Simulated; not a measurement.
Does relaxation matter for the field gradients of Bi2Se3?

Start: a structure deposited in the COD, atoms as given.

```yaml
crystal:
  lattice:
    - [2.07150, 1.19598, 9.54533]
    - [-2.07150, 1.19598, 9.54533]
    - [0.00000, -2.39196, 9.54533]
  atoms:
    - { symbol: Bi, position: [0.40080, 0.40080, 0.40080] }
    - { symbol: Bi, position: [0.59920, 0.59920, 0.59920] }
    - { symbol: Se, position: [0.00000, 0.00000, 0.00000] }
    - { symbol: Se, position: [0.21170, 0.21170, 0.21170] }
    - { symbol: Se, position: [0.78830, 0.78830, 0.78830] }
```

Sites (sets of like atoms) are named by element and the number of their first atom in this list.

Method: Kohn–Sham DFT, PBE, plane waves and PAW, scalar-relativistic, 420 eV cutoff, Γ-centred 9×9×9 k-points, Fermi–Dirac smearing 0.02 eV.

The largest force at the start is 0.16 eV/Å. Relaxing the ions at fixed cell moves them by 0.016 Å at most (atom 5, Se) and 0.010 Å rms. End positions:

```
CELL_PARAMETERS angstrom
2.07150 1.19598 9.54533
-2.07150 1.19598 9.54533
0.00000 -2.39196 9.54533
ATOMIC_POSITIONS crystal
Bi 0.40061 0.40061 0.40061
Bi 0.59939 0.59939 0.59939
Se 0.00000 0.00000 0.00000
Se 0.21115 0.21115 0.21115
Se 0.78885 0.78885 0.78885
```

| site | atom | moved (Å) | first shell before | first shell after | V_zz before (10²¹ V/m²) | η before |
| --- | --- | --- | --- | --- | --- | --- |
| Bi | 1 | 0.005 | 6 Se at 2.85–3.07 Å | 6 Se at 2.86–3.07 Å | 0.76 | 0.00 |
| Se3 | 3 | 0.000 | 6 Bi at 3.07 Å | 6 Bi at 3.07 Å | 7.50 | 0.00 |
| Se4 | 4 | 0.016 | 3 Bi at 2.85 Å | 3 Bi at 2.86 Å | -2.18 | 0.00 |

Problem. What are V_zz and η after the relaxation?

Solution. 

```
site  atom  V_zz after  η after  change of V_zz
  Bi     1        0.67     0.00           -0.09
 Se3     3        7.30     0.00           -0.20
 Se4     4       -1.25     0.00           +0.93
```

The largest change of V_zz is on Se4, from -2.18 to -1.25. In per cent, |V_zz| changes by -12 on Bi, -42 to -3 on Se (all sites that start above 0.5).

Spin–orbit coupling is left out, which by the program's warning shifts gradients at and beside heavy atoms such as Bi by some per cent, and by up to a factor of two. With a gap of 0.2 eV on this mesh, small gradients can still move by 0.1 × 10²¹ V/m² or more as the k-mesh gets denser.

Cost: of two timed runs behind this (inputs of 5 atoms), the shorter needed 18 s of wall time and the longer 44 s, on 4 threads of Arm Neoverse N1. Launch command: `dft run input.yaml --threads 4 --pin off --max-ram 8192MiB --backend cpu --events-out ev --progress --plain --runs-dir out`. The hosts were shared, and the program was a development build.
